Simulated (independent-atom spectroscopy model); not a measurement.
**Angle-resolved photoemission from 0.98 nm Hf on SiO₂**

Model calculation of the angle-resolved photoelectron peak ratio of a uniform film on a substrate, with effective attenuation lengths from TPP-2M inelastic mean free paths (nominal band gaps) corrected for elastic scattering by the single-scattering albedo, Dirac-Hartree-Slater cross sections, magic-angle geometry in the dipole approximation. Angles are from the surface normal. Film Hf (12.86 g/cm³) on SiO₂ (2.2 g/cm³), photon energy 1486.7 eV, peaks Hf 4d5/2 (film) and O 1s (substrate).

Attenuation lengths: 1.84 nm for the film peak in the film, 1.47 nm for the substrate peak in the film and 2.59 nm in the substrate.

The ratio is R = R∞·[1 − exp(−d/(L_f cos θ))]/exp(−d/(L_s cos θ)), with L_f and L_s the first two lengths and R∞ = 2.123 the ratio of the bulk signals, which holds the third.

| emission angle (°) | film/substrate ratio |
| --- | --- |
| 0 | 1.71 |
| 10 | 1.75 |
| 20 | 1.87 |
| 30 | 2.11 |
| 40 | 2.54 |
| 45 | 2.89 |
| 50 | 3.38 |
| 55 | 4.11 |
